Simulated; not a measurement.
CuI (space group P-3m1)

```yaml
crystal:
  lattice:
    - [4.09489, 0.00000, 0.00000]
    - [-2.04744, 3.54628, 0.00000]
    - [0.00000, 0.00000, 7.21200]
  atoms:
    - { symbol: Cu, position: [0.66667, 0.33333, 0.59259] }
    - { symbol: Cu, position: [0.33333, 0.66667, 0.40741] }
    - { symbol: I, position: [0.33333, 0.66667, 0.76439] }
    - { symbol: I, position: [0.66667, 0.33333, 0.23561] }
```

The volume is varied about the relaxed value V₀ at fixed cell shape. The atoms relax within the cell's symmetry.

The numbers are results of r2SCAN+rVV10 (plane waves to 500 eV, PAW, scalar-relativistic), not measurements. k mesh 9×9×5 (Γ-centred), Fermi-Dirac smearing 0.05 eV. Compression counts positive. CuI is run without spin polarisation. CuI was relaxed with its symmetry unable to fall. Spin-orbit coupling is left out, though I is heavy. This structure of CuI comes from the Materials Project and wasn't matched to a measured cell, so whether it has been observed is unchecked; the measured ambient cells at hand have space group No. 156 or 216.

At one point of the scan the stress tensor (GPa) is:

```
   4.83     0.00     0.00
   0.00     4.83     0.00
   0.00     0.00     3.30
```

Question: Which point is it?
A) V/V₀ = 0.840
B) V/V₀ = 0.973
C) V/V₀ = 0.947
D) V/V₀ = 0.893

Answer: D, V/V₀ = 0.893

(Under strain, the slope of the energy per volume gives the stress and its curvature an elastic modulus.)
